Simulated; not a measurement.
Cr2OSSe:
```yaml
crystal:
  lattice:
    - [3.86606, 0.00000, 0.00000]
    - [0.00000, 3.86606, 0.00000]
    - [0.00000, 0.00000, 33.00000]
  atoms:
    - { symbol: O, position: [0.00000, 0.00000, 0.50926] }
    - { symbol: Cr, position: [0.00000, 0.50000, 0.50287] }
    - { symbol: Cr, position: [0.50000, 0.00000, 0.50287] }
    - { symbol: Se, position: [0.50000, 0.50000, 0.45145] }
    - { symbol: S, position: [0.50000, 0.50000, 0.54855] }
```
The run is spin-polarised; directions of the spins, atom by atom: 0 ↑ ↓ 0 0.
The layer is periodic in x and y and isolated along z.

Relaxed with PBE.

### Question
All from PBE (plane waves, PAW), unless another level is named. Give the electron affinity (Kohn–Sham).

### Answer
5.43 from the upper, 4.89 eV from the lower vacuum level.

### Question
Predict the ionisation potential (Kohn–Sham).

### Answer
5.80 from the upper, 5.26 eV from the lower vacuum level.

### Question
Next, the hole effective mass, in the valley at X = (0, ½)?

### Answer
14 along x, 0.92 along y (mₑ).

Space group P4mm (V2Se2O-type). The layer was typed in or built on a layer type; whether it exists free-standing was not checked. The PBE relaxation kept the symmetry of its start, as lowered by the spin order; its stability against distortions is not shown here. Spin order of the final state: antiferromagnetic, chosen from 5 collinear starts compared on coarse meshes (ties went to the first, and starts can fall back to one state), not a proven ground state. No Hubbard U is applied. Point labels and valley counts follow the cell and symmetry of the run, lower than the named group. Scalar-relativistic: spin–orbit coupling is off unless named, which matters more the heavier the elements.

Potentials: the later of the program's two PAW sets.

Edges and masses are those of Kohn–Sham bands, whose gap is no quasiparticle gap.
